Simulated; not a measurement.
**Pt as a free-standing sheet: computed properties**

Pt:
```yaml
crystal:
  lattice:
    - [2.58157, 0.00000, 0.00000]
    - [-1.29079, 2.23571, 0.00000]
    - [0.00000, 0.00000, 26.00000]
  atoms:
    - { symbol: Pt, position: [0.00000, 0.00000, 0.50000] }
```
The layer is periodic in x and y and isolated along z.

Method: plane-wave PAW r²SCAN+D4. Lattice and atoms are relaxed at this level; other levels are named.

**Structure**

```json
{
  "In-plane lattice": "a = 2.582 Å",
  "distance_between_the_outermost_nuclei": "0.00 Å"
}
```

**Electronic structure**

```json
{
 "electronic_character": "metallic",
 "work_function": "6.61 eV",
 "Gap with spin–orbit coupling": "none"
}
```

Space group P6/mmm (flat triangular-type). The layer was typed in or built on a layer type; whether it exists free-standing was not checked. It is flat by the symmetry kept. Symmetry was held in the r²SCAN+D4 relaxation; its stability against distortions is not shown here. The workflow began spin-polarised and lost its moments. The cell computed holds one atom, so no antiferromagnetic order was within reach. The pairwise dispersion correction was not fitted to metals. Spin–orbit coupling is left out wherever it is not named.

Potentials: the later of the program's two PAW sets.
